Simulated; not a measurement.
**LiNbO₂: random displacements**

Theory: DFT LDA, scalar-relativistic, plane waves, PAW. Settings: plane waves to 420 eV, k-mesh 12×12×4 (Γ-centred), Gaussian smearing 0.05 eV. No spin polarisation. Energies are free energies at this smearing, counted from the undisturbed cell; pressure is positive in compression.

Zero of the scan (relaxed at this level; it needn't be the usual structure):

```
Li Nb O
1.0
     2.87045    0.00000    0.00000
    -1.43522    2.48588    0.00000
     0.00000    0.00000   10.22601
Li Nb O
2 2 4
Direct
  0.00000 0.00000 0.00000
  0.00000 0.00000 0.50000
  0.33333 0.66667 0.75000
  0.66667 0.33333 0.25000
  0.33333 0.66667 0.12224
  0.66667 0.33333 0.62224
  0.33333 0.66667 0.37776
  0.66667 0.33333 0.87776
```

The atoms are displaced (Å, in the unstrained cell):

```tsv
atom	ux	uy	uz
Li1	-0.069	-0.108	-0.023
Li2	-0.101	0.009	-0.017
Nb3	-0.050	0.080	0.052
Nb4	0.355	-0.053	0.061
O5	-0.290	-0.149	-0.178
O6	0.117	0.021	-0.041
O7	0.064	0.213	0.130
O8	-0.025	-0.014	0.015
```

Strain (Voigt, engineering shear): (0.0082, -0.0426, 0.0050, 0.0040, -0.0127, -0.0188).

(1) What are the energy change, the stress and the forces?

## Answers

(1) ΔE = 329.3 meV/atom; stress (xx, yy, zz, yz, xz, xy; compression positive) (9.93, 24.42, 10.32, -7.06, 2.81, 2.16) GPa; gap on the mesh 0.03 eV.
| atom | Fx (eV/Å) | Fy | Fz |
| --- | --- | --- | --- |
| Li1 | -0.25 | 0.14 | 0.02 |
| Li2 | 0.71 | 0.22 | 0.90 |
| Nb3 | 1.32 | -1.58 | -2.49 |
| Nb4 | -3.13 | 1.74 | -1.25 |
| O5 | 2.44 | 0.91 | 0.48 |
| O6 | -1.37 | 0.42 | 1.35 |
| O7 | 0.52 | -2.98 | 0.30 |
| O8 | -0.23 | 1.12 | 0.68 |

Cost: 1 run of about 0.64 core-minutes, on Oxide Virtual Turin-like Processor (Zen 5) (shared hosts).